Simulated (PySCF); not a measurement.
A molecule has these computed properties:

```
Item                                                                                              Result
--------------------------------------------------------------------------------------------  ----------
mean static polarisability (PBE/def2-TZVP, PySCF; gas phase, geometry PBE-D3(BJ)/def2-SVP)    61.0 bohr³
mean static polarisability (B3LYP/def2-TZVP, PySCF; gas phase, geometry PBE-D3(BJ)/def2-SVP)  59.4 bohr³
orbital gap (B3LYP/def2-TZVP, PySCF; gas phase, geometry PBE-D3(BJ)/def2-SVP)                    6.50 eV
dipole moment (PBE/def2-TZVP, PySCF; gas phase, geometry PBE-D3(BJ)/def2-SVP)                     1.96 D
dipole moment (B3LYP/def2-TZVP, PySCF; gas phase, geometry PBE-D3(BJ)/def2-SVP)                   2.04 D
highest occupied level (B3LYP/def2-TZVP, PySCF; gas phase, geometry PBE-D3(BJ)/def2-SVP)        -6.66 eV
highest occupied level (PBE/def2-TZVP, PySCF; gas phase, geometry PBE-D3(BJ)/def2-SVP)          -5.42 eV
orbital gap (PBE/def2-TZVP, PySCF; gas phase, geometry PBE-D3(BJ)/def2-SVP)                      4.43 eV
```

Problem. Identify it.
A. CH7F2NSi2 (SMILES CN([SiH2]F)[SiH2]F)
B. C4H9N (SMILES CN=C(C)C)
C. C2H7NOSi2 (SMILES CC1=N[SiH2]O[SiH2]1)
D. C4H4F2 (SMILES F[C@@H]1C=C[C@H]1F)

Solution. B, C4H9N (SMILES CN=C(C)C). The others differ: C4H4F2 (SMILES F[C@@H]1C=C[C@H]1F) has highest occupied level -7.21 eV (PBE/def2-TZVP, PySCF) and mean static polarisability 46.6 bohr³ (PBE/def2-TZVP, PySCF); C2H7NOSi2 (SMILES CC1=N[SiH2]O[SiH2]1) has mean static polarisability 81.3 bohr³ (B3LYP/def2-TZVP, PySCF; gas phase, geometry r2SCAN-D4/def2-SVP) and dipole moment 1.66 D (B3LYP/def2-TZVP, PySCF; gas phase, geometry r2SCAN-D4/def2-SVP); CH7F2NSi2 (SMILES CN([SiH2]F)[SiH2]F) has orbital gap 6.13 eV (PBE/def2-TZVP, PySCF; gas phase, geometry r2SCAN-D4/def2-SVP) and highest occupied level -6.63 eV (PBE/def2-TZVP, PySCF; gas phase, geometry r2SCAN-D4/def2-SVP).
